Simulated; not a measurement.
Input:

BaF$_{2}$:
```cif
data_BaF2
_chemical_formula_sum 'Ba1 F2'
_space_group_name_H-M_alt 'P 1'
_space_group_IT_number 1
_cell_length_a 4.41679
_cell_length_b 4.41679
_cell_length_c 4.41679
_cell_angle_alpha 60.000
_cell_angle_beta 60.000
_cell_angle_gamma 60.000
loop_
_space_group_symop_operation_xyz
  'x, y, z'
loop_
_atom_site_label
_atom_site_type_symbol
_atom_site_fract_x
_atom_site_fract_y
_atom_site_fract_z
_atom_site_occupancy
Ba1 Ba 0.00000 0.00000 0.00000 1
F1 F 0.25000 0.25000 0.25000 1
F2 F 0.75000 0.75000 0.75000 1
```

This is the PBE-relaxed structure.

Problem. All from plane-wave PAW PBE, unless another level is named. Predict the Bader charges.

Solution. Ba +1.69, F -0.84 e.

Space group Fm-3m (fluorite). Symmetry was held in the PBE relaxation. Scalar-relativistic: spin–orbit coupling is off unless named, which matters more the heavier the elements.

Potentials: the later of the program's two PAW sets.
